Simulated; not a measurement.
Input file for the program:

Input:
```yaml
crystal:
  lattice:
    - [4.0654160898, 2.9311153055, 0.0]
    - [-4.0654160898, 2.9311153055, 0.0]
    - [-3.9863559688, 0.0, 8.2710858218]
  atoms:
    - { symbol: P, position: [0.5173615182, 0.5173615182, 0.75] }
    - { symbol: P, position: [0.4826384818, 0.4826384818, 0.25] }
    - { symbol: P, position: [0.3380433541, 0.0701154295, 0.0550934486] }
    - { symbol: P, position: [0.6619566459, 0.9298845705, 0.9449065514] }
    - { symbol: P, position: [0.0701154295, 0.3380433541, 0.4449065514] }
    - { symbol: P, position: [0.9298845705, 0.6619566459, 0.5550934486] }
    - { symbol: N, position: [0.499907232, 0.7895124578, 0.0999248729] }
    - { symbol: N, position: [0.500092768, 0.2104875422, 0.9000751271] }
    - { symbol: N, position: [0.7895124578, 0.499907232, 0.4000751271] }
    - { symbol: N, position: [0.2104875422, 0.500092768, 0.5999248729] }
    - { symbol: N, position: [0.7701218442, 0.5073912985, 0.691284526] }
    - { symbol: N, position: [0.2298781558, 0.4926087015, 0.308715474] }
    - { symbol: N, position: [0.5073912985, 0.7701218442, 0.808715474] }
    - { symbol: N, position: [0.4926087015, 0.2298781558, 0.191284526] }
    - { symbol: N, position: [0.0, 0.0, 0.0] }
    - { symbol: N, position: [0.0, 0.0, 0.5] }
kpoints:
  mp_grid: { grid: [6, 6, 4] }
  band_path:
    path:
      - [[0.0, 0.0, 0.0], [0.4101430489, 0.4101430489, 0.0]]  # Γ-C
      - [[-0.4101430489, 0.5898569511, 0.0], [-0.5, 0.5, 0.0], [0.0, 0.0, 0.0], [-0.5, 0.5, 0.5], [-0.3485712514, 0.6514287486, 0.5]]  # C_2-Y_2-Γ-M_2-D
      - [[0.3485712514, 0.3485712514, 0.5], [0.0, 0.0, 0.5], [0.0, 0.0, 0.0]]  # D_2-A-Γ
      - [[0.0, 0.5, 0.5], [0.0, 0.0, 0.0], [0.0, 0.5, 0.0]]  # L_2-Γ-V_2
      - [VBM, CBM]
    npoints: 7
hamiltonian:
  xc: r2scan
  pseudopotentials: { paw: { folder: ./paw }, kind: paw }
scf:
  n_extra_bands: 32
  convergence: { dr2_threshold: 0.0000000001 }
  occupations: { method: fixed }
checkpoint: { write: static.run }
output:
  forces: true
  stress: true
  eigenvalues: true
  cutoff_correction: 700 eV
  dos:
    e_range: [-15.0, 12.0]
    de: 0.05
    nscf_kmesh: { grid: [9, 9, 5] }
    projected: { site_lists: { cell: [N, P] } }
```

Output (shortened):

```
Pseudopotential: P, paw, valence charge 5
Pseudopotential: N, paw, valence charge 5
Functional definition: r2SCAN
Crystal: 16 atoms, lattice volume = 197.120 Å³
Basis set: ecut = 500 eV, 4977 PW (Γ), exchange–correlation on 160×160×288 points (64 copies of the dense FFT grid, shifted against one another)
Bands: 72, of which v1, the nominal top of the filled ones, is band 40 counted from 1 (39 counted from 0)
Symmetry: 4 space group operations
Space group: C2/c (ITA 15), of the structure as read, at distance tolerance 5.8e-5 Å
k-points: 47 of 144
SCF iter   1: F=—  HF=-8420.954433 eV  |F-HF|=—  |Δ(HF+E_count)|=         —  Δρ=1.48e-1  dr2=4.15e1  dr2_τ=6.18e0  ethr=3.10e-3  ⟨swp⟩=5.9  Hψ=13815  notcnv=0  defer=1401
preconditioner: auto → Resta (q_TF=auto, 2.348 Å⁻¹)
SCF iter   2: F=—  HF=-8409.441104 eV  |F-HF|=—  |Δ(HF+E_count)|=    1.15e1  Δρ=4.81e-2  dr2=2.28e0  dr2_τ=1.00e0  ethr=3.10e-3  ⟨swp⟩=4.9  Hψ=8075  notcnv=0  defer=1397
SCF iter   3: F=—  HF=-8409.769248 eV  |F-HF|=—  |Δ(HF+E_count)|=   3.28e-1  Δρ=2.29e-2  dr2=5.02e-1  dr2_τ=3.54e-2  ethr=2.85e-3  ⟨swp⟩=2.0  Hψ=4031  notcnv=0  defer=1383
SCF iter   4: F=—  HF=-8409.859028 eV  |F-HF|=—  |Δ(HF+E_count)|=   8.98e-2  Δρ=4.26e-3  dr2=3.24e-2  dr2_τ=6.41e-3  ethr=6.27e-4  ⟨swp⟩=3.7  Hψ=4346  notcnv=0  defer=1409
SCF iter   5: F=—  HF=-8409.853871 eV  |F-HF|=—  |Δ(HF+E_count)|=   5.16e-3  Δρ=1.15e-3  dr2=1.76e-3  dr2_τ=1.52e-4  ethr=4.04e-5  ⟨swp⟩=3.5  Hψ=5097  notcnv=0  defer=1410
SCF iter   6: F=—  HF=-8409.855257 eV  |F-HF|=—  |Δ(HF+E_count)|=   1.39e-3  Δρ=2.00e-4  dr2=5.78e-5  dr2_τ=7.03e-6  ethr=2.20e-6  ⟨swp⟩=3.0  Hψ=4582  notcnv=0  defer=1410
SCF iter   7: F=—  HF=-8409.855289 eV  |F-HF|=—  |Δ(HF+E_count)|=   3.27e-5  Δρ=6.26e-5  dr2=6.92e-6  dr2_τ=3.51e-7  ethr=7.23e-8  ⟨swp⟩=3.0  Hψ=4699  notcnv=0  defer=1406
SCF iter   8: F=—  HF=-8409.855449 eV  |F-HF|=—  |Δ(HF+E_count)|=   1.59e-4  Δρ=1.19e-5  dr2=3.09e-7  dr2_τ=3.34e-8  ethr=8.65e-9  ⟨swp⟩=2.9  Hψ=5296  notcnv=0  defer=1402
SCF iter  12: F=-8409.855449 eV  HF=-8409.855449 eV  |F-HF|=1.27e-11  |Δ(HF+E_count)|=  1.56e-10  Δρ=1.17e-7  dr2=2.48e-11  dr2_τ=2.35e-12  ethr=1.00e-12  ⟨swp⟩=20.3  Hψ=32588  notcnv=0
SCF 1 converged in 12 iterations: F = -8409.855449 eV  dr2 = 2.48e-11
NSCF: frozen V_eff on 68 k-points
NSCF: frozen V_eff on 68 k-points
NSCF: frozen V_eff on 68 k-points
NSCF: frozen V_eff on 68 k-points
NSCF: frozen V_eff on 68 k-points
NSCF: frozen V_eff on 12 k-points
NSCF: frozen V_eff on 12 k-points
NSCF: frozen V_eff on 12 k-points
NSCF: frozen V_eff on 12 k-points
NSCF: frozen V_eff on 75 k-points
NSCF: frozen V_eff on 115 k-points
SCF converged after 12 iterations
Free energy (F): -8409.855449 eV
Harris-Foulkes:  -8409.855449 eV  (|F-HF|=1.27e-11)
Internal energy: -8409.855449 eV  (E = F + TS)
E sigma→0 (E₀):  -8409.855449 eV
Estimated correction to a cutoff of 700 eV: -0.027851 eV
Fermi energy:    5.546252 eV
--- Per-component energies (eV) ---
  E_band       = -244.726306
  E_kinetic    = 1797.983314
  E_local      = -3712.735838  (includes V_loc(G=0)·N_el)
  E_nonlocal   = 511.946927
  E_hartree    = 1302.465919
  E_xc         = -1015.934563
  E_vxc        = -1257.179571  (∫ρ·V_xc dr)
  E_paw        = -4697.414706  (= ΣΔE_a)
  E_vpaw       = -261.159161  (= ΣTr[D̂ρ^β])
  E_aug_tail   = 0.000017  (compensation charges beyond the density's cutoff)
  E_vtau       = 71.486373  (kinetic-family band-sum trace: ∫τ·v_τ [+ j·A + Jᵃ·Aᵃ] dr)
  E_ewald      = -2595.325816
  E_core_change = -0.840702  (= ΣΔE_core)
  E_smearing   =  0.000000  (= −TS)
  E_closure    =  0.000000  (closes the sum)
  Σ components = -8409.855449   (vs F -8409.855449, Δ=0.00e0)
  [band-id]    e_kinetic+e_local+e_nonlocal+2·e_hartree+e_vxc+e_vpaw+e_augmentation_tail+e_vtau = -244.726102   (vs E_band -244.726306, Δ=2.04e-4)
--- Forces (eV/Å), atoms counted from 1 ---
  atom   1  P      0.00000000     0.00184339     0.00000000
  atom   2  P      0.00000000    -0.00184339     0.00000000
  atom   3  P     -0.00267290     0.00063557     0.00106202
  atom   4  P      0.00267290    -0.00063557    -0.00106202
  atom   5  P      0.00267290     0.00063557    -0.00106202
  atom   6  P     -0.00267290    -0.00063557     0.00106202
  atom   7  N      0.00093359    -0.00056630     0.00000340
  atom   8  N     -0.00093359     0.00056630    -0.00000340
  atom   9  N     -0.00093359    -0.00056630    -0.00000340
  atom  10  N      0.00093359     0.00056630     0.00000340
  atom  11  N      0.00001278     0.00079197    -0.00053991
  atom  12  N     -0.00001278    -0.00079197     0.00053991
  atom  13  N     -0.00001278     0.00079197     0.00053991
  atom  14  N      0.00001278    -0.00079197    -0.00053991
  atom  15  N      0.00000000     0.00000000     0.00000000
  atom  16  N      0.00000000     0.00000000     0.00000000
  max |Σ_I F_I| component: 0.0 eV/Å
--- Stress (GPa, compression-positive) ---
        0.001718       0.000000       0.007253
        0.000000      -0.005612       0.000000
        0.007253       0.000000      -0.000444
  P = ⅓ Tr σ = -0.0014 GPa (-0.014 kbar)
--- Band table (eV; the first three rows and the last of 47) ---
  k-point 0: bands = ["-15.9894", "-15.2404", "-14.0454", "-11.8111", "-11.6769", "-11.5198", "-11.5004", "-11.2893", "-11.2701", "-10.7897", "-7.7276", "-7.4202", "-7.4086", "-4.5935", "-4.4681", "-3.6679", "-3.1019", "-2.4835", "-1.9366", "-1.9032", …
  k-point 1: bands = ["-15.9181", "-15.4238", "-13.7452", "-12.3938", "-11.5221", "-11.5199", "-11.5014", "-11.3379", "-10.9738", "-10.7455", "-7.9497", "-7.5970", "-6.8939", "-5.2564", "-3.9328", "-3.5286", "-3.2105", "-2.6446", "-1.8973", "-1.8187", …
  k-point 2: bands = ["-15.7140", "-15.7140", "-13.1163", "-13.1163", "-11.5196", "-11.5196", "-11.4261", "-11.4261", "-10.7396", "-10.7396", "-7.8988", "-7.8988", "-6.0935", "-6.0935", "-3.4628", "-3.4628", "-3.1380", "-3.1380", "-1.7773", "-1.7773", …
  k-point 46: bands = ["-15.0761", "-15.0761", "-13.6304", "-13.6304", "-12.8403", "-12.8403", "-11.0945", "-11.0945", "-10.8739", "-10.8739", "-6.3375", "-6.3375", "-5.3696", "-5.3696", "-3.8583", "-3.8583", "-2.8212", "-2.8212", "-2.0062", "-2.0062", …
```

Cost: very roughly 15 core-minutes on shared cores.

The first step of the workflow began from a Materials Project structure, measured or hypothetical; the Crystallography Open Database copy checked does not list it. Its standing as an ambient phase is unchecked. The r²SCAN relaxation kept the symmetry of its start; its stability against distortions is not shown here.

Potentials: the earlier of the program's two PAW sets. The files were generated under PBE; for other functionals the program regenerates the frozen cores, and for LDA and PBEsol the local potential too.

The program is a plane-wave DFT code.
